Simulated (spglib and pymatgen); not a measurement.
Space group P-3m1 (No. 164); a = b = 3.6914 Å, c = 6.0411 Å, α = β = 90.00°, γ = 120.00°

```csv
atom,site,symmetry,x,y,z
Zr,1a,-3m.,0.0000,0.0000,0.0000
S,2d,3m.,0.3333,0.6667,0.2379
```

### Question
What layers does a cut along (110) meet, and what is the surface unit cell?

### Answer
Surface mesh 6.041 Å × 6.394 Å, angle 90.0°, area 38.62 Å². The stacking repeats (up to a lateral shift) every 1.846 Å. Layers (atoms within 0.1 Å grouped), per mesh:

```tsv
layer	height (Å)	atoms	formal charge	gap to next (Å)
1	0.00	Zr S2	0	1.85
```

With formal charges Zr +4, S -2: every layer is neutral, Tasker type I (non-polar).

Structure: Materials Project mp-1186, relaxed with DFT. (spglib and pymatgen; tolerance 0.01 Å.)
